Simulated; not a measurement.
Relaxed CaGaGeH (space group P3m1):

```
CaGaGeH
1.0
    4.10178     0.00000     0.00000
   -2.05089     3.55225     0.00000
    0.00000     0.00000     4.65464
Ca Ga Ge H
1 1 1 1
Cartesian
  0.00000   2.36817   4.64062
  0.00000   0.00000   2.61899
  2.05089   1.18408   1.97163
  0.00000   0.00000   4.35472
```

Two-dimensional scan of atom 3 (Ge, nearest neighbour Ga at 2.455 Å; its periodic images, 4.1 Å or more away, move with it): u runs along (1.000, 0.000, 0.000), v along (0.000, 1.000, 0.000) (Cartesian). Cell and other atoms are fixed.

Level of theory: PBEsol (plane waves to 420 eV, PAW, scalar-relativistic). k mesh 8×8×6 (Γ-centred), Fermi-Dirac smearing 0.05 eV. E stands for the smeared free energy. As the smearing reaches across the gap at some points, energies and forces of such displacements shift with the k mesh and the smearing. CaGaGeH was relaxed with its symmetry unable to fall. ΔE is measured from the undisplaced structure. Axes are in Å.

### Question
What ΔE (meV/cell) does the calculation give at all points of the grid u = -0.370, -0.185, 0.000, 0.185, 0.370 by v = -0.370, -0.185, 0.000, 0.185, 0.370?

### Answer
ΔE (meV/cell), with u across and v down:

```tsv
v \ u	-0.370	-0.185	0.000	0.185	0.370
-0.370	1816	836	535	836	1816
-0.185	1114	380	149	380	1114
0.000	695	169	0	169	695
0.185	654	302	188	302	654
0.370	1106	920	862	920	1106
```

(For displaced atoms, the force is minus the slope of the energy, and its curvature is a force constant, which sets phonon frequencies.)
